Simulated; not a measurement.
Values for one crystal, relaxed and computed with an electronic-structure code at the PBEsol level (PAW); other levels are named.

| Quantity | Result |
|---|---|
| Volume per atom | 15.61 Å³ |
| Electronic character | metallic (no gap) |
| Bulk modulus (Birch–Murnaghan fit) | 251 GPa |
| Gap with spin–orbit coupling | none (metallic) |
| Density of states at the Fermi level | 1.3 states/eV per atom (mean over ±0.08 eV) |
| Zone-centre stability | unstable, softest mode 27i cm⁻¹ |
| Highest zone-centre frequency | 263 cm^-1 |

### Question
Pick the material that matches.
A) Hf, hcp (Mg type)
B) Mo, hcp (Mg type)
C) V, bcc (W type)
D) Ru, hcp (Mg type)

### Answer
B, Mo, hcp (Mg type)

Space group P6_3/mmc (hcp (Mg type)). The start of the workflow was typed in or built on a structure type; the Crystallography Open Database copy checked does not list it. It is not the phase usual at ambient conditions (space group No. 229). The PBEsol relaxation kept the symmetry of its start; of distortions, only those at the zone centre were tested, and some modes there are weakly imaginary. The run is not spin-polarised. As this level gives no gap, phonon frequencies hold no LO–TO term and depend on the k-mesh and smearing (Fermi–Dirac, 0.1 eV here). On the denser mesh and wider smearing of the elastic run this cell carries a stress of 0.4 GPa. Scalar-relativistic: spin–orbit coupling is off unless named, which matters more the heavier the elements.

Potentials: the earlier of the program's two PAW sets. The files were generated under PBE; for other functionals the program regenerates the frozen cores, and for LDA and PBEsol the local potential too.
